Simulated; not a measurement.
An unnamed-code run. Input:

Unnamed-code input:
```yaml
crystal:
  lattice:
    - [-4.7982281112, 4.7982281112, 2.4644472761]
    - [4.7982281112, -4.7982281112, 2.4644472761]
    - [4.7982281112, 4.7982281112, -2.4644472761]
  atoms:
    - { symbol: Si, position: [0.75, 0.75, 0.0] }
    - { symbol: Si, position: [0.25, 0.25, 0.0] }
    - { symbol: Si, position: [0.1680444947, 0.3319555053, 0.5] }
    - { symbol: Si, position: [0.8319555053, 0.6680444947, 0.5] }
    - { symbol: Si, position: [0.3319555053, 0.8319555053, 0.1639110107] }
    - { symbol: Si, position: [0.6680444947, 0.1680444947, 0.8360889893] }
    - { symbol: W, position: [0.7759409346, 0.9247014694, 0.700642404] }
    - { symbol: W, position: [0.2240590654, 0.0752985306, 0.299357596] }
    - { symbol: W, position: [0.9247014694, 0.2240590654, 0.1487605349] }
    - { symbol: W, position: [0.0752985306, 0.7759409346, 0.8512394651] }
    - { symbol: W, position: [0.7240590654, 0.4247014694, 0.1487605349] }
    - { symbol: W, position: [0.2759409346, 0.5752985306, 0.8512394651] }
    - { symbol: W, position: [0.5752985306, 0.7240590654, 0.299357596] }
    - { symbol: W, position: [0.4247014694, 0.2759409346, 0.700642404] }
    - { symbol: W, position: [0.75, 0.25, 0.5] }
    - { symbol: W, position: [0.25, 0.75, 0.5] }
kpoints:
  mp_grid: { grid: [9, 9, 9] }
  band_path:
    path:
      - [[0.0, 0.0, 0.0], [0.0, 0.0, 0.5], [-0.5, 0.5, 0.5], [0.0, 0.0, 0.0], [0.3159503781, 0.3159503781, -0.3159503781]]  # Γ-X-M-Γ-Z
      - [[-0.3159503781, 0.6840496219, 0.3159503781], [-0.5, 0.5, 0.5]]  # Z_0-M
      - [[0.0, 0.0, 0.5], [0.25, 0.25, 0.25], [0.0, 0.5, 0.0], [0.0, 0.0, 0.0]]  # X-P-N-Γ
    npoints: 8
basis: { xc_grid: 2 }
hamiltonian:
  xc: pbesol
  pseudopotentials: { kind: paw }
scf:
  n_extra_bands: 32
  convergence: { dr2_threshold: 0.0000000001 }
  occupations: { method: gaussian, width: 0.05 }
checkpoint: { write: metal.run }
output:
  forces: true
  stress: true
  eigenvalues: true
  cutoff_correction: 700 eV
  dos:
    e_range: [-15.0, 12.0]
    de: 0.05
    nscf_kmesh: { grid: [14, 14, 14] }
    projected: { site_lists: { cell: [Si, W] } }
```

Output (shortened):

```
Pseudopotentials: kind: paw
Pseudopotential: Si, paw, valence charge 4
Pseudopotential: W, paw, valence charge 14
Functional definition: PBEsol
Crystal: 16 atoms, lattice volume = 226.956 Å³
Basis set: ecut = 420 eV, 4389 PW (Γ), exchange–correlation on 100×100×100 points (8 copies of the dense FFT grid, shifted against one another)
Bands: 114, of which v1, the nominal top of the filled ones, is band 82 counted from 1 (81 counted from 0)
Symmetry: 16 space group operations
Space group: I4/mcm (ITA 140), of the structure as read, at distance tolerance 6.1e-5 Å
k-points: 75 of 729
PAW frozen core: Si, regenerated for the run's functional, and the local potential with it
PAW frozen core: W, regenerated for the run's functional, and the local potential with it
Initial wavefunctions: pseudopotential atomic-orbital guess
Eigensolver: davidson
Functional: x = pbesol(κ = 0.804, μ = 0.12345679012345678), c = pbesol(β = 0.046)
SCF iter   1: F=—  HF=-106298.326458 eV  |F-HF|=—  |Δ(HF+E_count)|=         —  Δρ=6.78e-3  dr2=1.63e-1  ethr=1.77e-3  ⟨swp⟩=5.8  Hψ=35878  notcnv=0  defer=157
all-band conjugate gradients solve this SCF's bands
preconditioner: auto → Kerker (q_TF=auto, 2.584 Å⁻¹)
SCF iter   2: F=—  HF=-106298.305834 eV  |F-HF|=—  |Δ(HF+E_count)|=   2.06e-2  Δρ=3.84e-3  dr2=5.65e-2  ethr=9.96e-5  ⟨swp⟩=1.0  Hψ=9900  notcnv=0  defer=632
SCF iter   3: F=—  HF=-106298.296237 eV  |F-HF|=—  |Δ(HF+E_count)|=   9.60e-3  Δρ=4.10e-4  dr2=7.31e-4  ethr=3.45e-5  ⟨swp⟩=2.0  Hψ=9131  notcnv=0  defer=632
SCF iter   4: F=—  HF=-106298.296118 eV  |F-HF|=—  |Δ(HF+E_count)|=   1.19e-4  Δρ=7.32e-5  dr2=2.25e-5  ethr=4.46e-7  ⟨swp⟩=2.0  Hψ=9916  notcnv=0  defer=632
SCF iter   5: F=—  HF=-106298.296029 eV  |F-HF|=—  |Δ(HF+E_count)|=   8.93e-5  Δρ=1.83e-5  dr2=2.25e-6  ethr=1.37e-8  ⟨swp⟩=2.2  Hψ=9344  notcnv=0  defer=632
SCF iter   6: F=—  HF=-106298.296206 eV  |F-HF|=—  |Δ(HF+E_count)|=   1.78e-4  Δρ=2.87e-6  dr2=4.28e-8  ethr=1.37e-9  ⟨swp⟩=2.0  Hψ=9626  notcnv=0  defer=669
SCF iter   7: F=—  HF=-106298.296206 eV  |F-HF|=—  |Δ(HF+E_count)|=   4.85e-9  Δρ=5.92e-7  dr2=1.09e-9  ethr=2.61e-11  ⟨swp⟩=2.0  Hψ=9820  notcnv=0  defer=669
SCF iter   8: F=-106298.296206 eV  HF=-106298.296206 eV  |F-HF|=1.02e-10  |Δ(HF+E_count)|=  1.75e-10  Δρ=1.11e-7  dr2=5.69e-11  ethr=1.00e-12  ⟨swp⟩=10.9  Hψ=44643  notcnv=0
SCF 1 converged in 8 iterations: F = -106298.296206 eV  dr2 = 5.69e-11
NSCF: frozen V_eff on 67 k-points
NSCF: frozen V_eff on 244 k-points
SCF converged after 8 iterations
Free energy (F): -106298.296206 eV
Harris-Foulkes:  -106298.296206 eV  (|F-HF|=1.02e-10)
Internal energy: -106298.286155 eV  (E = F + TS)
E sigma→0 (E₀):  -106298.291181 eV
Entropy (-TS):   -0.010052 eV (-0.628 meV/atom)
Estimated correction to a cutoff of 700 eV: -0.013012 eV
Fermi energy:    20.084986 eV
--- Per-component energies (eV) ---
  E_band       = -875.092723
  E_kinetic    = 4796.445731
  E_local      = -7629.994229  (includes V_loc(G=0)·N_el)
  E_nonlocal   = 186.467480
  E_hartree    = 2879.200742
  E_xc         = -3000.341766
  E_vxc        = -2693.729240  (∫ρ·V_xc dr)
  E_paw        = -87358.719047  (= ΣΔE_a)
  E_vpaw       = -1292.683184  (= ΣTr[D̂ρ^β])
  E_aug_tail   = -0.000633  (compensation charges beyond the density's cutoff)
  E_ewald      = -16173.751720
  E_core_change = 2.407286  (= ΣΔE_core)
  E_smearing   = -0.010052  (= −TS)
  E_closure    = 0.000000  (closes the sum)
  Σ components = -106298.296206   (vs F -106298.296206, Δ=0.00e0)
  [band-id]    e_kinetic+e_local+e_nonlocal+2·e_hartree+e_vxc+e_vpaw+e_augmentation_tail = -875.092589   (vs E_band -875.092723, Δ=1.34e-4)
--- Forces (eV/Å), atoms counted from 1 ---
  atom   1  Si     0.00000000     0.00000000     0.00000000
  atom   2  Si     0.00000000     0.00000000     0.00000000
  atom   3  Si     0.00035891    -0.00035891     0.00000000
  atom   4  Si    -0.00035891     0.00035891     0.00000000
  atom   5  Si     0.00035891     0.00035891     0.00000000
  atom   6  Si    -0.00035891    -0.00035891     0.00000000
  atom   7  W      0.00038036    -0.00026539     0.00000000
  atom   8  W     -0.00038036     0.00026539     0.00000000
  atom   9  W      0.00026539     0.00038036     0.00000000
  atom  10  W     -0.00026539    -0.00038036     0.00000000
  atom  11  W      0.00038036     0.00026539     0.00000000
  atom  12  W     -0.00038036    -0.00026539     0.00000000
  atom  13  W      0.00026539    -0.00038036     0.00000000
  atom  14  W     -0.00026539     0.00038036     0.00000000
  atom  15  W      0.00000000     0.00000000     0.00000000
  atom  16  W      0.00000000     0.00000000     0.00000000
  max |Σ_I F_I| component: 6.94e-18 eV/Å
--- Stress (GPa, compression-positive) ---
       -0.005746       0.000000       0.000000
        0.000000      -0.005746       0.000000
        0.000000       0.000000      -0.004405
  P = ⅓ Tr σ = -0.0053 GPa (-0.053 kbar)
  The stress holds the Pulay correction. Without it, at fixed plane waves, as pw.x and ABINIT print it: P = -0.0608 GPa
  The stress includes an estimate of the error left by incomplete SCF convergence (largest component  0.0000 GPa; it does not cover the PAW one-centre terms).
--- Band table (eV; the first three rows and the last of 75) ---
  k-point 0: bands = ["-54.0686", "-54.0409", "-54.0409", "-54.0180", "-54.0164", "-54.0136", "-53.9980", "-53.9980", "-53.9853", "-53.8133", "-19.4785", "-18.6348", "-18.6348", "-18.6304", "-18.6236", "-18.6207", "-18.6207", "-18.5364", "-18.4790", "-18.4565", "-18.4565", "-18.3976", "-18.3514", "-18.3471", "-18.2916", "-18.2916", "-18.2053", "-18.1799", "-18.1799", "-18.1619", "-18.1246", "-18.1246", "-18.1144", "-18.0615", "-18.0615", "-18.0460", "-18.0363", "-18.0363", "-18.0162", "-17.2574", "7.1786", "9.4334", "10.4945", "10.7305", "10.7305", "12.6188", "12.6811", "12.6811", "12.8667", "13.1235", "14.4554", "14.5228", "14.7565", "14.7565", "14.9478", "15.0002", "15.0184", "15.0184", "15.6802", "15.6802", "15.7594", "15.7594", "15.9191", "16.0749", "16.1649", "16.4220", "16.6001", "16.6001", "17.1035", "17.1212", "17.5321", "17.5321", "17.6604", "17.8328", "17.9370", "18.5971", "18.5971", "19.3124", "19.6573", "19.6573", "20.4263", "20.4472", "20.4472", "20.6635", "21.0752", "21.2619", "21.2619", "21.3655", "21.4192", "21.9230", "22.2633", "22.5598", "22.5993", "22.5993", "22.6489", "22.7743", "22.7743", "23.1797", "23.1797", "23.1895", "23.2417", "23.9111", "23.9111", "23.9610", "24.2379", "24.4153", "24.5793", "24.7959", "24.8664", "25.1431", "25.2393", "25.2393", "25.4256", "25.4256"]
  k-point 1: bands = ["-54.0681", "-54.0419", "-54.0405", "-54.0179", "-54.0162", "-54.0146", "-53.9979", "-53.9974", "-53.9853", "-53.8133", "-19.4784", "-18.6500", "-18.6403", "-18.6317", "-18.6202", "-18.6113", "-18.6029", "-18.5365", "-18.4851", "-18.4641", "-18.4520", "-18.4005", "-18.3488", "-18.3479", "-18.2908", "-18.2907", "-18.2058", "-18.1781", "-18.1755", "-18.1669", "-18.1326", "-18.1208", "-18.1087", "-18.0615", "-18.0596", "-18.0568", "-18.0393", "-18.0294", "-18.0136", "-17.2574", "7.2246", "9.3920", "10.3231", "10.7435", "10.8149", "12.5863", "12.6060", "12.7918", "12.8921", "13.1686", "14.3692", "14.5075", "14.7252", "14.7735", "14.8239", "14.9670", "15.1012", "15.2259", "15.6052", "15.6794", "15.7368", "15.7686", "15.9252", "16.0518", "16.2646", "16.4278", "16.5750", "16.7262", "17.1037", "17.2472", "17.5030", "17.5280", "17.6606", "17.8571", "17.9747", "18.5485", "18.6095", "19.2506", "19.5810", "19.6806", "20.3420", "20.3966", "20.4600", "20.6597", "21.0315", "21.0887", "21.2094", "21.4494", "21.5140", "21.9471", "22.2033", "22.3812", "22.4912", "22.5696", "22.6243", "22.7433", "22.8989", "22.9455", "23.1776", "23.3648", "23.4187", "23.6596", "23.9817", "24.1586", "24.3109", "24.4984", "24.5926", "24.5948", "24.9060", "24.9939", "25.0056", "25.3138", "25.3415", "25.7060"]
  k-point 2: bands = ["-54.0666", "-54.0444", "-54.0394", "-54.0179", "-54.0170", "-54.0155", "-53.9975", "-53.9961", "-53.9853", "-53.8133", "-19.4784", "-18.6601", "-18.6555", "-18.6233", "-18.6189", "-18.5916", "-18.5848", "-18.5368", "-18.4951", "-18.4800", "-18.4528", "-18.4015", "-18.3498", "-18.3466", "-18.2883", "-18.2841", "-18.2085", "-18.1770", "-18.1726", "-18.1688", "-18.1440", "-18.1136", "-18.1029", "-18.0705", "-18.0615", "-18.0550", "-18.0458", "-18.0248", "-18.0077", "-17.2574", "7.3571", "9.2340", "10.1137", "10.7760", "10.8625", "12.4443", "12.5747", "12.8712", "13.1416", "13.1598", "14.2335", "14.4897", "14.5546", "14.8133", "14.8866", "14.9885", "15.1825", "15.3829", "15.4525", "15.6674", "15.7820", "15.7955", "15.9266", "15.9402", "16.4348", "16.4747", "16.6561", "17.0345", "17.1039", "17.4500", "17.4749", "17.5186", "17.6608", "17.9118", "18.0808", "18.4102", "18.6408", "19.1362", "19.4211", "19.6907", "20.1017", "20.2776", "20.5334", "20.6138", "20.8220", "20.8238", "21.2276", "21.4579", "21.6304", "21.8973", "21.9898", "22.1287", "22.3020", "22.4379", "22.6091", "22.7920", "22.9648", "23.1492", "23.2169", "23.2958", "23.5318", "23.6306", "24.0691", "24.1869", "24.3831", "24.4269", "24.4916", "24.6538", "24.7235", "25.0375", "25.3261", "25.4124", "25.4246", "25.8625"]
  k-point 74: bands = ["-54.0562", "-54.0463", "-54.0460", "-54.0289", "-54.0172", "-54.0135", "-53.9928", "-53.9927", "-53.9858", "-53.8133", "-19.4781", "-18.6799", "-18.6307", "-18.6289", "-18.6026", "-18.6008", "-18.5384", "-18.5206", "-18.5188", "-18.5003", "-18.4872", "-18.3850", "-18.3570", "-18.3310", "-18.2776", "-18.2744", "-18.2196", "-18.2131", "-18.1583", "-18.1502", "-18.1497", "-18.1472", "-18.1343", "-18.0624", "-18.0489", "-18.0485", "-18.0382", "-18.0376", "-17.9815", "-17.2575", "8.1086", "9.2783", "9.3685", "9.9789", "10.5686", "12.3169", "12.6807", "12.8742", "13.1847", "13.2172", "14.0816", "14.2861", "14.6453", "14.7120", "14.7702", "15.4243", "15.4766", "15.4843", "15.9114", "15.9207", "16.2744", "16.3155", "16.4479", "16.5923", "16.6771", "16.8156", "16.8786", "16.8963", "16.9774", "17.0998", "17.1752", "17.6605", "17.8035", "18.2360", "18.3827", "18.6303", "18.7053", "18.8856", "19.1760", "19.1831", "19.1880", "19.7597", "20.0941", "20.1953", "20.2327", "20.4356", "20.4595", "20.8897", "20.9236", "21.0725", "21.3333", "22.4842", "22.5103", "22.7070", "22.7365", "22.8457", "23.0570", "23.5197", "23.6090", "23.6124", "23.6756", "23.8012", "24.2363", "24.3521", "24.6024", "24.6881", "24.7766", "25.1088", "25.4247", "25.4687", "25.6005", "25.6331", "25.9534", "26.0074"]
  band table: 114 of 114 bands, residual norms ≤ 1.0e-3 eV
```

Cost: very roughly 5 core-minutes on shared cores.

The workflow started from a Materials Project entry (that database holds measured and hypothetical structures alike); the Crystallography Open Database copy checked does not list it. Its standing as an ambient phase is unchecked. The PBEsol relaxation kept the symmetry of its start; its stability against distortions is not shown here. No spin polarisation was allowed. Spin–orbit coupling is left out wherever it is not named.

Potentials: the later of the program's two PAW sets.

The unnamed code is a plane-wave DFT program.
